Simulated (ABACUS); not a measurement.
A self-consistent single point of the (100) slab of Te2Mo (cut from a parent of space group no. 194; 18 atoms in the cell) with ABACUS.

Computed with LDA (PW92), numerical atomic orbitals TZP (confined pseudo-atomic orbitals; energy shift 0.01 Ry), PseudoDojo 0.4 standard norm-conserving LDA (tails mended) pseudopotentials in ABACUS 3.10.1.

```xyz
18
Lattice="3.5806 0.0000 0.0000 0.0000 14.7093 0.0000 0.0000 0.0000 18.2345" Properties=species:S:1:pos:R:3 pbc="T T T"
Te     0.8952     9.2348     7.0586
Te     0.8952     5.4745     5.0000
Te     0.8952     1.8801     5.0000
Te     0.8952    12.8292     7.0586
Te     2.6855     9.2348    10.1466
Te     2.6855     5.4745     8.0880
Te     2.6855     1.8801     8.0880
Te     2.6855    12.8292    10.1466
Te     0.8952     9.2348    13.2345
Te     0.8952     5.4745    11.1759
Te     0.8952     1.8801    11.1759
Te     0.8952    12.8292    13.2345
Mo     0.8952     3.6773     7.0586
Mo     0.8952    11.0320     5.0000
Mo     2.6855     3.6773    10.1466
Mo     2.6855    11.0320     8.0880
Mo     0.8952     3.6773    13.2345
Mo     0.8952    11.0320    11.1759
```

Reference input (self-consistent single point, DFT, LDA (PW92), numerical atomic orbitals TZP (confined pseudo-atomic orbitals; energy shift 0.01 Ry), PseudoDojo 0.4 standard norm-conserving LDA (tails mended) pseudopotentials): basis = TZP numerical atomic orbitals, energy shift 0.01 Ry; KPT = Gamma 5 2 1 0 0 0; basis_type = lcao; dft_functional = PWLDA; ecutwfc = 100 Ry; smearing_method = fd; smearing_sigma = 0.00367493 Ry; potentials = PseudoDojo 0.4 standard norm-conserving LDA (tails mended); symmetry = 1; symmetry_prec = 1e-05; ks_solver = scalapack_gvx; scf_nmax = 100. This run's input differs from it in these lines:

```diff
@@ -8,3 +8,3 @@
 dft_functional       PWLDA
-ecutwfc              100.0
+ecutwfc              30.0
 symmetry             1
```

Output, abridged:

```
 SELF-CONSISTENT
 -------------------------------------------

                  longest orb rcut (Bohr) = 7.7
   longest nonlocal projector rcut (Bohr) = 2.3
                     search radius (Bohr) = 20

                          real space grid = [ 24, 100, 125 ]
                                 init_chg = atomic

 LCAO ALGORITHM --------------- ION=   1  ELEC=   1--------------------------------

 Density error is 0.0633939800407
 E_KohnSham     -3348.0153663216     -45552.0859735310
 E_Fermi        0.2591060672         3.5253189005

 LCAO ALGORITHM --------------- ION=   1  ELEC=   2--------------------------------

   [... lines left out ...]

   [... 27 blocks of this kind left out ...]

 LCAO ALGORITHM --------------- ION=   1  ELEC=  30--------------------------------

 Density error is 1.09658881004e-07
 E_KohnSham     -3351.5222679944     -45599.7998186066
 E_Fermi        0.2769961327         3.7687257285

 LCAO ALGORITHM --------------- ION=   1  ELEC=  31--------------------------------

 Density error is 9.25504426368e-08
 E_KohnSham     -3351.5222677684     -45599.7998155317
 E_KS(sigma->0) -3351.5114175328     -45599.6521905030
 E_entropy(-TS) -0.0217004712        -0.2952500575
 E_Fermi        0.2769957365         3.7687203385
 charge density convergence is achieved
 final etot is -45599.799816 eV
 EFERMI = 3.7687203385 eV

 STATE ENERGY(eV) AND OCCUPATIONS    NSPIN == 1
   [... 163 lines left out ...]

 --------------------------------------------
 !FINAL_ETOT_IS -45599.7998155317472992 eV
 --------------------------------------------
```

The run converged in 31 iterations. Against the reference run the free energy rises by 23.6 meV/atom.

The atom-centred basis is finite, which shifts total energies against plane waves. No dipole correction was used; where the two faces of such a cut differ, images can couple through a dipole. Forces and stress are left out: the polarisation orbitals used for some of these elements are too diffuse to give them reliably, and gaps can carry the same lack. This run is one point of a test of settings, so its values need not be converged; read them against the reference run alone. The bare cut can leave dangling bonds, and the run has no spin polarisation, so a lower magnetic or reconstructed surface may exist. No clean gap shows at this smearing width and mesh (spacing up to 0.35 Å⁻¹); the mesh is coarse for partly filled bands, so the values carry mesh errors.

Cost on one core: about 50 core-seconds (a rough figure).

The atomic orbitals were generated for these runs; they are not ABACUS's published sets and were checked against plane waves on a few crystals only.

“Tails mended”: in these copies of the files the far tail of each local potential was reset to the Coulomb form.
